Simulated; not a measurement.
In2TeO2 (P-3m1), relaxed with PBEsol (plane waves, PAW): a = 3.742 Å, b = 3.742 Å, c = 7.187 Å, α = 90.00°, β = 90.00°, γ = 120.00°.

| Quantity | Value |
|---|---|
| ΔH_f (eV/atom) | -0.95 |
| B₀ by P(V) fit (GPa) | 96.1 |

### Question
The same phase is relaxed and computed with r²SCAN in the same code. What are the cell and these values now?

### Answer
a = b = 3.7973 Å, c = 7.0394 Å, α = β = 90.00°, γ = 120.00°.

- ΔH_f (eV/atom) = -1.08
- B₀ by P(V) fit (GPa) = 99.5

Typed or built starts, not in the databases checked: In2TeO2, P-3m1 (In on 2d, Te on 1b, O on 2d). All cells were relaxed under the symmetry of their starts (and spin orders); stability against distortions was not tested throughout. Scalar-relativistic: spin–orbit coupling is off unless named, which matters more the heavier the elements.

Potentials: the earlier of the program's two PAW sets. The files were generated under PBE; for other functionals the program regenerates the frozen cores, and for LDA and PBEsol the local potential too.

The program is a plane-wave DFT code.

Formation energies count from the lowest solids of the elements computed at the same level, not from gases.
